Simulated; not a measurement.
**MoS2 (2H-MoS2 type, space group P6_3/mmc), sliding energy of a bilayer**

A bilayer cut from bulk MoS2 (2H-MoS2 type, space group P6_3/mmc), in the bulk's stacking and in-plane cell, with 15 Å of vacuum. The upper layer (atoms 4 to 6) slides over the lower.

```
CELL_PARAMETERS angstrom
      3.14937     0.00000     0.00000
      1.57469     2.72744     0.00000
      0.00000     0.00000    24.17674
ATOMIC_POSITIONS crystal
  S  0.33333 0.33333 0.30980
  Mo 0.66667 0.66667 0.37467
  S  0.33333 0.33333 0.43948
  S  0.66667 0.66667 0.56052
  Mo 0.33333 0.33333 0.62533
  S  0.66667 0.66667 0.69020
```

In-plane vectors a = (3.149, 0.000) Å, b = (1.575, 2.727) Å, area 8.59 Å². The shift is s times the vector a (length 3.149 Å), so s = 1 restores the start. Atoms relax along the normal only. γ = [E(shift) − E(0)] / area.

Computed with PBE-D3(BJ) (plane waves to 420 eV, PAW, scalar-relativistic). k mesh 12×12×1 (Γ-centred), Fermi-Dirac smearing 0.05 eV. E is the zero-smearing estimate. Forces were relaxed to 0.02 eV/Å only, which leaves the soft interlayer gap uncertain by some hundredths of an Å. MoS2 is run without spin polarisation. MoS2 was relaxed with its symmetry unable to fall. The zero of γ is zero shift.

| shift (Å) | γ (mJ/m²) | gap between the layers (Å) |
|---|---|---|
| 0.000 | 0 | 2.93 |
| 0.262 | 11 | 2.96 |
| 0.525 | 38 | 3.03 |
| 0.787 | 69 | 3.13 |
| 1.050 | 93 | 3.21 |
| 1.312 | 109 | 3.27 |
| 1.575 | 113 | 3.29 |
| 1.837 | 109 | 3.27 |
| 2.100 | 93 | 3.21 |
| 2.362 | 69 | 3.13 |
| 2.624 | 38 | 3.03 |
| 2.887 | 11 | 2.96 |

Derived quantities:

The highest computed γ on the line is 113 mJ/m², the steepest slope dγ/d(shift) before the first maximum (spline) is 1.2 GPa and the rise of the interlayer gap from the lowest to the highest point is 0.4 Å. Position of the highest point: s = 0.500. Local minima between the ends: no computed point is one. Stacking at the highest point: no atom directly above another. Stacking at the lowest point: s = 0.000, Mo above S, S above Mo.

The 12 points together took roughly 18 core-minutes.

(The slope of γ gives the shear force per area between the displaced halves; near zero shift its curvature is an elastic stiffness.)
